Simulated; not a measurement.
Q: CdI₂ in space group P-3m1 (No. 164; Pearson symbol hP9) is relaxed with r²SCAN+D4 in a plane-wave PAW code. What lattice parameters of the conventional cell result?

A: a = 4.265 Å, c = 20.950 Å.

Q: Give the free coordinates with the occupied sites.

A: In one choice of origin and axes:

```tsv
atom	site	symmetry	x	y	z
Cd	2d	3m.	0.6667	0.3333	0.3331
Cd	1a	-3m.	0.0000	0.0000	0.0000
I	2d	3m.	0.3333	0.6667	0.0820
I	2d	3m.	0.3333	0.6667	0.4151
I	2c	3m.	0.0000	0.0000	0.2511
```

Q: Is it a metal or does it have a gap at this level?

A: A gap of 2.67 eV, indirect.

The workflow started from a Materials Project entry (that database holds measured and hypothetical structures alike); the Crystallography Open Database files this formula in space group No. 164, but the cells were not matched. Its standing as an ambient phase is unchecked. Symmetry was held in the r²SCAN+D4 relaxation; its stability against distortions is not shown here. Spin–orbit coupling is left out wherever it is not named.

Potentials: the later of the program's two PAW sets.
